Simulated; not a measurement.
MgCdS₂:
```xyz
4
Lattice="4.0939 0.0000 0.0000 -2.0469 3.5454 0.0000 0.0000 0.0000 6.6287" Properties=species:S:1:pos:R:3 pbc="T T T"
Cd     0.0000     2.3636     0.0459
S      0.0000     2.3636     2.5938
Mg     2.0469     1.1818     3.3188
S      2.0469     1.1818     5.7742
```

Relaxed with r²SCAN. Independent-particle spectrum: no excitons, no local fields, no scissors shift; 0.1 eV broadening; ε₁ of the summed bands alone.

**Question.** Tabulate the dielectric function from plane-wave PAW r²SCAN.

**Answer.** 

```
E (eV)  ε₁ xx  ε₂ xx  ε₁ zz  ε₂ zz
------  -----  -----  -----  -----
0.0      4.63   0.00   4.70   0.00
0.5      4.65   0.00   4.73   0.00
1.0      4.73   0.00   4.81   0.00
1.5      4.88   0.00   4.95   0.00
2.0      5.15   0.00   5.19   0.00
2.5      5.85   0.18   5.64   0.00
3.0      5.86   0.88   6.16   0.66
3.5      5.98   1.18   6.31   1.00
4.0      6.08   1.67   6.78   1.27
4.5      6.71   1.75   7.92   1.69
5.0      7.66   5.14  10.70   6.29
5.5      6.35   3.33   5.08   9.20
6.0      5.70   5.04   2.10   4.51
6.5      7.19   8.17   3.68   6.17
7.0      0.87   7.34   1.13   6.31
7.5      1.39   5.81   2.72   5.08
8.0      0.31   7.04   1.44   7.72
8.5     -0.35   6.40  -1.86   7.31
9.0     -2.59   4.98  -2.83   4.22
9.5     -2.00   3.65  -1.72   2.97
10.0    -1.87   2.96  -1.35   2.93
10.5    -1.71   2.20  -1.44   2.49
11.0    -1.45   1.60  -1.39   1.93
11.5    -1.00   1.50  -1.02   1.54
12.0    -0.99   1.35  -1.15   1.53
```

**Question.** From ε at 3.4 eV (xx: 5.93 + 1.12i), find n, k, the normal reflectivity and the absorption coefficient.

**Answer.** n = 2.45, k = 0.229, R = 18 %, α = 2kE/ħc = 79000 cm⁻¹.

With all bands, ε∞ without local fields is 4.73 (xx = yy), 4.80 (zz).

Space group P3m1. The start of the workflow was typed in or built on a structure type; neither database checked (COD, Materials Project) lists it. Its standing as an ambient phase is unchecked. The r²SCAN relaxation kept the symmetry of its start; whether a distortion lowers the energy is not shown. The volume moved by 24 % from the start of the relaxation. Scalar-relativistic: spin–orbit coupling is off unless named, which matters more the heavier the elements.

Potentials: the earlier of the program's two PAW sets. The files were generated under PBE; for other functionals the program regenerates the frozen cores, and for LDA and PBEsol the local potential too.
